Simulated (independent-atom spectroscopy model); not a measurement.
**Neutron scattering length density of PmS₂**

Material: PmS₂, density 5.399 g/cm³ (from a DFT-relaxed cell). Calculated from tabulated bound coherent scattering lengths (real part) and cross sections, with absorption scaled as 1/v; nuclear scattering only. For elements without stable isotopes the table gives one long-lived isotope.

Wavelength 2.36 Å.

| Item | Value |
| --- | --- |
| Scattering length density | 2.82 × 10⁻⁶ Å⁻² |
| Critical q | 0.0119 Å⁻¹ |
| Absorption coefficient | 3.43 cm⁻¹ |
| Incoherent coefficient | 0.0202 cm⁻¹ |
| N × coherent cross section (no crystal structure) | 0.339 cm⁻¹ |
| 1/e length, absorption and incoherent | 2.90 mm |
| X-ray scattering length density at Cu Kα (rₑNΣf₁, Henke) | 38.9 × 10⁻⁶ Å⁻² |
